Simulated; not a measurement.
**Absorbers for cryogenic calorimeters**

A cold calorimeter or bolometer resolves small energies when its absorber holds little heat, and in an insulator that falls as (T/Θ)³. Si serves as the reference. A cube of 10 mm edge at 0.3 K; all rows have a gap at this level.

Levels of theory: Debye temperature: PBE, elastic tensor, Hill average; volume per atom, density: PBE, relaxed cell.

Runs started from generated or typed cells of the structure named: Si; CaF2; PbF2. Spin–orbit coupling is left out unless named.

Definitions used: C per volume = 1944 J/(K·mol)(T/Θ)³/(0.6022 V) = 3228 (T/Θ)³/V; thermodynamic noise = √(k_B T² C_total); relative noise = noise/noise_ref.

Si (diamond type), the reference, has Debye temperature 630 K, volume per atom 20.46 Å³/atom, density 2.28 g/cm³. That gives C = 3228 × (0.3/630)³/20.46 = 1.704e-8 J/K per cm³; noise: 0.3 × √(1.3806×10⁻²³ × 1.704e-8 × 1.00)/1.602×10⁻¹⁹ = 908.3 eV; relative noise: 908.3/908.3 = 1.00.

SrO (rock salt) has Debye temperature 426 K, volume per atom 17.53 Å³/atom, density 4.91 g/cm³. That gives C = 3228 × (0.3/426)³/17.53 = 6.431e-8 J/K per cm³; noise: 0.3 × √(1.3806×10⁻²³ × 6.431e-8 × 1.00)/1.602×10⁻¹⁹ = 1765 eV; relative noise: 1765/908.3 = 1.94.

CaF2 (fluorite) has Debye temperature 482 K, volume per atom 13.95 Å³/atom, density 3.10 g/cm³. By the same steps, C 5.579e-8 J/K per cm³, noise 1644 eV, relative noise 1.81.

PbF2 (fluorite) has Debye temperature 221 K, volume per atom 18.01 Å³/atom, density 7.54 g/cm³. By the same steps, C 4.483e-7 J/K per cm³, noise 4659 eV, relative noise 5.1.

In order of relative noise, lowest first: Si (1.00 ± 0.092), CaF2 (1.81 ± 0.17) ≈ SrO (1.94 ± 0.18), PbF2 (5.1 ± 0.47). The ± follows from allowances picked for this note (Debye temperature 6 %, volume per atom 4 %), carried to first order and added in quadrature, each row's own inputs moving alone; ≈ joins neighbours closer than their two ± added in quadrature. 0 of the 3 others clearly beat the reference on this figure.

Decision: Si comes first by relative noise. This holds for the figure and assumptions above, and the caveats below decide whether it survives in a device.

Θ comes from averaged elastic constants. Free carriers, two-level defects, nuclear spins and metal films add heat capacity that the Debye law lacks. Where several phases of a formula are at hand, those over 0.1 eV/atom above the lowest were not drawn (by r²SCAN where it compared them, else by the largest value; a layered or molecular lowest phase counts only with a dispersion term); other phases could lie lower still. The rows are a sample and no shortlist: familiar crystals first, some related and some not, whatever their agreement with measurement; tables with many equal figures were not kept. Limits of the draw: gap over 1 eV but for Si, Ge and GaAs, no magnets; for moduli and speeds, an anisotropy index under 2.5, no layered crystals; no unfamiliar magnets, and cubic perovskites only if shown or known to be stable. As a rule kept out of such tables: 4f compounds, open-shell compounds run without a Hubbard term, cells found unstable in the tests at hand, cells close to a higher symmetry, and runs set to a pressure or over 12 % in volume from the crystal's fullest run.
